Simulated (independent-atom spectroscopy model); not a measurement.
**Electron backscattering and penetration of LiF**

Material: LiF, density 2.64 g/cm³ (nominal value). Monte Carlo simulation with 6000 electron tracks, free-atom Dirac elastic cross sections and the Joy-Luo stopping power; no straggling, secondaries or channelling.

Input settings:

```yaml
task: "sem"
elements: ["Li", "F"]
counts: [1, 1]
density: 2.64   # g/cm^3
beam_energy: [3, 15, 20]   # keV
tilt: 0   # deg
```

Beam tilt 0° from the normal.

| beam (keV) | backscatter coefficient | mean exit energy / beam energy | depth holding 99 % of tracks (nm) | median deposition depth (nm) | radius holding 90 % of exits (nm) |
| --- | --- | --- | --- | --- | --- |
| 3 | 0.09 | 0.58 | 130 | 57 | 80 |
| 15 | 0.07 | 0.58 | 2100 | 920 | 1300 |
| 20 | 0.06 | 0.57 | 3400 | 1500 | 2200 |

Run: 0.71 s of CPU time on 1 thread of Intel(R) Xeon(R) Processor @ 2.60GHz (shared host), peak memory 0.87 GiB.
